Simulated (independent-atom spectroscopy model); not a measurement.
# X-ray reflectivity of SnO₂ / Si

Simulated: specular X-ray reflectivity by Parratt recursion with Névot-Croce roughness and Henke factors; no beam divergence or background; θ is the grazing angle of incidence, not 2θ. Photon energy 6930.3 eV; layers from the top.

| layer | density (g/cm³) | thickness (nm) | roughness of its top (nm) |
| --- | --- | --- | --- |
| SnO₂ | 6.75 | 11.9 | 0.68 |
| Si | 2.33 | substrate | 0.11 |

```
θ (°)  log₁₀ R
  0.1    -0.02
 0.15    -0.04
  0.2    -0.06
 0.25    -0.08
  0.3    -0.13
 0.35    -0.20
  0.4    -0.33
 0.45    -0.56
  0.5    -0.96
 0.55    -1.63
  0.6    -2.37
 0.65    -2.02
  0.7    -1.83
 0.75    -1.84
  0.8    -2.01
 0.85    -2.33
  0.9    -2.88
 0.95    -3.85
    1    -3.33
 1.05    -2.91
  1.1    -2.77
 1.15    -2.79
  1.2    -2.94
 1.25    -3.23
  1.3    -3.79
 1.35    -5.52
  1.4    -4.25
 1.45    -3.71
  1.5    -3.52
 1.55    -3.49
  1.6    -3.59
 1.65    -3.82
  1.7    -4.23
 1.75    -4.90
  1.8    -4.89
 1.85    -4.39
  1.9    -4.16
 1.95    -4.09
    2    -4.13
 2.05    -4.28
  2.1    -4.53
 2.15    -4.85
  2.2    -5.00
 2.25    -4.86
  2.3    -4.68
 2.35    -4.59
  2.4    -4.59
 2.45    -4.67
  2.5    -4.81
 2.55    -4.97
  2.6    -5.10
 2.65    -5.11
  2.7    -5.05
 2.75    -4.99
  2.8    -4.98
 2.85    -5.01
  2.9    -5.08
 2.95    -5.17
    3    -5.25
 3.05    -5.30
```

The reflectivity stays below one half from 0.4° on. Away from its ends the grid shows 6 minima deeper than 0.02 in log₁₀ R, and log₁₀ R is -5.3 at 3.05°.
